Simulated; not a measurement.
CoC (rock salt), relaxed with PBE (plane waves, PAW): a = b = c = 4.0040 Å, α = β = γ = 90.00°.

- ΔH_f (eV/atom) = 0.80
- B₀ by P(V) fit (GPa) = 306
- spin order, net moment (μB/atom) = ferromagnetic; net 0.14

Question: The same phase is relaxed and computed with r²SCAN in the same code. What are the cell and these values now?

Answer: a = 3.983 Å, b = 3.983 Å, c = 3.983 Å, α = 90.00°, β = 90.00°, γ = 90.00°.

ΔH_f (eV/atom): 0.86
B₀ by P(V) fit (GPa): 322
spin order, net moment (μB/atom): ferromagnetic; net 0.22

Spin orders computed, not proven ground states: CoC, rock salt with PBE ferromagnetic; CoC, rock salt with r²SCAN ferromagnetic. Typed or built starts, not in the databases checked: CoC, rock salt. All cells were relaxed under the symmetry of their starts (and spin orders); stability against distortions was not tested throughout.

Potentials: the earlier of the program's two PAW sets. The files were generated under PBE; for other functionals the program regenerates the frozen cores, and for LDA and PBEsol the local potential too.

The program is a plane-wave DFT code.

Formation energies count from the lowest solids of the elements computed at the same level, not from gases.
